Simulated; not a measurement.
Task: Bulk modulus by a P(V) fit from LDA minus that from r²SCAN+D4 (% of the latter), each on its own relaxed cell (plane waves, PAW; no spin–orbit coupling, no Hubbard U), over 13 phases of the class «layered and molecular crystals»: what sign and size do you expect?

Result: Mean 9 %, median 15 %, mean absolute 23 %; eight in ten lie between -28 and 30 %, and 69 % are above zero.

Some cases that may be named, with their rank among the 13 from the lowest: C, P6/mmm (C on 2c) -35 % (rank 1); GaN, P6_3/mmc (Ga on 2d, N on 2b) -31 % (rank 2); TiH8N2F6, P-3m1 (Pearson symbol hP17) 14 % (rank 6); H4BrN, P4/nmm (H on 8i, Br on 2c, N on 2a) 15 % (rank 7); HPbBrO, Pnma (H on 4c, Pb on 4c, Br on 4c, O on 4c) 31 % (rank 12); NbTe2, C2/m (Pearson symbol mS18) 44 % (rank 13).

The phases are those computed here (of each formula those with measured values and the lowest at some level), not a balanced benchmark, and neither functional is the truth. Pairs that end in unlike spin orders or unlike minima (c/a over 6 % apart, 30 % for weakly bound crystals), magnets with 4f shells, solids of gases and phases set aside for tests are left out.

The class takes in ammonium salts (H4BrN, TiH8N2F6), which are held together mainly by ionic forces, beside weakly bound layers.

Not the usual ambient phase: C, P6/mmm (C on 2c); GaN, P6_3/mmc (Ga on 2d, N on 2b). Standing as an ambient phase not checked: H4BrN, P4/nmm (H on 8i, Br on 2c, N on 2a); TiH8N2F6, P-3m1 (Pearson symbol hP17); HPbBrO, Pnma (H on 4c, Pb on 4c, Br on 4c, O on 4c); NbTe2, C2/m (Pearson symbol mS18). Weakly bound layers, chains or molecules computed without a dispersion correction, so cells and soft constants are ill determined: C, P6/mmm (C on 2c) with LDA; GaN, P6_3/mmc (Ga on 2d, N on 2b) with LDA; HPbBrO, Pnma (H on 4c, Pb on 4c, Br on 4c, O on 4c) with LDA; NbTe2, C2/m (Pearson symbol mS18) with LDA. Unstable at this level: C, P6/mmm (C on 2c) with LDA; C, P6/mmm (C on 2c) with r²SCAN+D4; TiH8N2F6, P-3m1 (Pearson symbol hP17) with LDA. All cells were relaxed under the symmetry of their starts (and spin orders); stability against distortions was not tested throughout. Named crystals with no word on spin ran without spin polarisation. Scalar-relativistic: spin–orbit coupling is off unless named, which matters more the heavier the elements.

Potentials: the later of the program's two PAW sets.

The program is a plane-wave DFT code.
